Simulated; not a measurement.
IrF$_{6}$:
```yaml
crystal:
  lattice:
    - [9.30402, 0.00000, 0.00000]
    - [0.00000, 8.49663, 0.00000]
    - [0.00000, 0.00000, 4.92153]
  atoms:
    - { symbol: Ir, position: [0.87280, 0.25000, 0.58859] }
    - { symbol: Ir, position: [0.12720, 0.75000, 0.41141] }
    - { symbol: Ir, position: [0.62720, 0.75000, 0.08859] }
    - { symbol: Ir, position: [0.37280, 0.25000, 0.91141] }
    - { symbol: F, position: [0.51425, 0.59649, 0.24609] }
    - { symbol: F, position: [0.48575, 0.40351, 0.75391] }
    - { symbol: F, position: [0.98575, 0.40351, 0.74609] }
    - { symbol: F, position: [0.01425, 0.59649, 0.25391] }
    - { symbol: F, position: [0.01425, 0.90351, 0.25391] }
    - { symbol: F, position: [0.98575, 0.09649, 0.74609] }
    - { symbol: F, position: [0.48575, 0.09649, 0.75391] }
    - { symbol: F, position: [0.51425, 0.90351, 0.24609] }
    - { symbol: F, position: [0.74037, 0.90340, 0.93204] }
    - { symbol: F, position: [0.25963, 0.09660, 0.06796] }
    - { symbol: F, position: [0.75963, 0.09660, 0.43204] }
    - { symbol: F, position: [0.24037, 0.90340, 0.56796] }
    - { symbol: F, position: [0.24037, 0.59660, 0.56796] }
    - { symbol: F, position: [0.75963, 0.40340, 0.43204] }
    - { symbol: F, position: [0.25963, 0.40340, 0.06796] }
    - { symbol: F, position: [0.74037, 0.59660, 0.93204] }
    - { symbol: F, position: [0.49039, 0.25000, 0.21325] }
    - { symbol: F, position: [0.50961, 0.75000, 0.78675] }
    - { symbol: F, position: [0.00961, 0.75000, 0.71325] }
    - { symbol: F, position: [0.99039, 0.25000, 0.28675] }
    - { symbol: F, position: [0.25563, 0.25000, 0.60845] }
    - { symbol: F, position: [0.74437, 0.75000, 0.39155] }
    - { symbol: F, position: [0.24437, 0.75000, 0.10845] }
    - { symbol: F, position: [0.75563, 0.25000, 0.89155] }
```

Relaxed with r²SCAN+D4. The run started spin-polarised and ended ferromagnetic. Independent-particle spectrum: no excitons, no local fields, no scissors shift; 0.1 eV broadening; ε₁ of the summed bands alone.

Task: Tabulate the dielectric function from r²SCAN+D4 (plane waves, PAW).

Result: 

| E (eV) | ε₁ xx | ε₂ xx | ε₁ yy | ε₂ yy | ε₁ zz | ε₂ zz |
|---|---|---|---|---|---|---|
| 0.0 | 3.61 | 0.00 | 3.60 | 0.00 | 3.59 | 0.00 |
| 0.5 | 3.64 | 0.00 | 3.63 | 0.00 | 3.62 | 0.00 |
| 1.0 | 3.74 | 0.00 | 3.72 | 0.00 | 3.72 | 0.00 |
| 1.5 | 3.94 | 0.00 | 3.91 | 0.00 | 3.91 | 0.00 |
| 2.0 | 4.30 | 0.00 | 4.27 | 0.00 | 4.26 | 0.00 |
| 2.5 | 5.11 | 0.00 | 5.03 | 0.00 | 5.01 | 0.00 |
| 3.0 | 7.24 | 1.61 | 7.01 | 1.07 | 7.15 | 1.01 |
| 3.5 | 3.32 | 11.30 | 5.71 | 13.26 | 4.16 | 11.36 |
| 4.0 | -2.01 | 3.86 | -2.17 | 4.10 | -2.01 | 4.21 |
| 4.5 | -0.25 | 0.21 | -0.26 | 0.16 | -0.25 | 0.19 |
| 5.0 | 1.57 | 1.05 | 1.45 | 1.07 | 1.68 | 1.09 |
| 5.5 | 1.34 | 0.04 | 1.35 | 0.07 | 1.37 | 0.03 |
| 6.0 | 2.27 | 0.00 | 2.27 | 0.00 | 2.27 | 0.00 |
| 6.5 | 3.05 | 0.01 | 3.05 | 0.01 | 3.06 | 0.02 |
| 7.0 | 4.52 | 0.41 | 4.54 | 0.42 | 4.59 | 0.41 |
| 7.5 | 4.10 | 5.01 | 3.72 | 4.92 | 3.48 | 4.90 |
| 8.0 | 0.83 | 2.33 | 0.77 | 2.98 | 0.72 | 2.50 |
| 8.5 | 3.76 | 4.50 | 3.34 | 5.40 | 2.97 | 5.12 |
| 9.0 | -2.75 | 6.22 | -3.61 | 7.16 | -3.58 | 6.41 |
| 9.5 | -2.37 | 0.01 | -2.33 | 0.01 | -2.35 | 0.01 |
| 10.0 | -0.42 | 0.01 | -0.42 | 0.01 | -0.42 | 0.01 |
| 10.5 | 0.41 | 0.13 | 0.40 | 0.12 | 0.40 | 0.13 |
| 11.0 | 0.70 | 0.33 | 0.70 | 0.32 | 0.69 | 0.32 |
| 11.5 | 0.86 | 0.41 | 0.86 | 0.40 | 0.86 | 0.40 |
| 12.0 | 1.00 | 0.45 | 0.99 | 0.45 | 0.99 | 0.45 |

With all bands, ε∞ without local fields is 3.84 (xx), 3.83 (yy), 3.83 (zz).

Space group Pnma. The first step of the workflow began from a Materials Project structure, measured or hypothetical; the Crystallography Open Database files this formula in space group No. 62, but the cells were not matched. Whether it is the stable phase at ambient conditions was not checked. Symmetry was held in the r²SCAN+D4 relaxation; whether a distortion lowers the energy is not shown. Spin order of the final state: ferromagnetic, the first of 4 collinear starts compared on coarse meshes; the other three, all antiferromagnetic, came out marginally lower in energy. The program gave a warning on the electronic state, which may not be the lowest. No Hubbard U is applied. Spin–orbit coupling is left out wherever it is not named.

Potentials: the later of the program's two PAW sets.
